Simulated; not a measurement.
Relaxed-ion elastic tensor of BRh (CsCl type, Pm-3m) in GPa (Voigt order), PBEsol in a plane-wave PAW code; density 9.80 g/cm³, 9.63 Å³ per atom.

```
636  167  167  0.0  0.0  0.0
167  636  167  0.0  0.0  0.0
167  167  636  0.0  0.0  0.0
0.0  0.0  0.0  0.3  0.0  0.0
0.0  0.0  0.0  0.0  0.3  0.0
0.0  0.0  0.0  0.0  0.0  0.3
```

Question: Is the crystal mechanically stable?

Answer: On the edge, within the error: the smallest eigenvalue of C is 0.3 GPa.

Question: Work out the Voigt and Reuss bounds. Is their mean of use?

Answer: K_V = 323, K_R = 323; G_V = 94.0, G_R = 0.4 GPa. The bounds lie so far apart that a Hill average or a Debye temperature from it would say little.

A made-up cell: these elements were put on the sites of a structure type; neither database checked (COD, Materials Project) lists it. Whether it is the stable phase at ambient conditions was not checked. Symmetry was held in the PBEsol relaxation. At this level the phase is dynamically unstable (imaginary phonons). No spin polarisation was allowed. As this level gives no gap, shear constants depend on the k-mesh and smearing (Fermi–Dirac, 0.1 eV here).

Potentials: the earlier of the program's two PAW sets. The files were generated under PBE; for other functionals the program regenerates the frozen cores, and for LDA and PBEsol the local potential too.
